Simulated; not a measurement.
GaN:
```
GaN
1.0
   -1.42650     1.42650     2.46953
    1.42650    -1.42650     2.46953
    1.42650     1.42650    -2.46953
Ga N
1 1
Direct
  0.75622   0.75622   0.00000
  0.35878   0.35878   0.00000
```

Relaxed with r²SCAN.

Q: Give charges and volumes of the independent atoms from Bader basins, with the unnamed program at the r²SCAN level (PAW).

A: 

| atom | Bader charge (e) | Bader volume (Å³) |
|---|---|---|
| Ga1 | +1.71 | 8.1 |
| N2 | -1.71 | 12.0 |

Space group I4mm. The workflow started from a Materials Project entry (that database holds measured and hypothetical structures alike); the Crystallography Open Database copy checked does not list it. It is not the phase usual at ambient conditions (space group No. 186, 216). The cell was relaxed with r²SCAN under the symmetry of its start; of distortions, only those at the zone centre were tested.

Potentials: the earlier of the program's two PAW sets. The files were generated under PBE; for other functionals the program regenerates the frozen cores, and for LDA and PBEsol the local potential too.
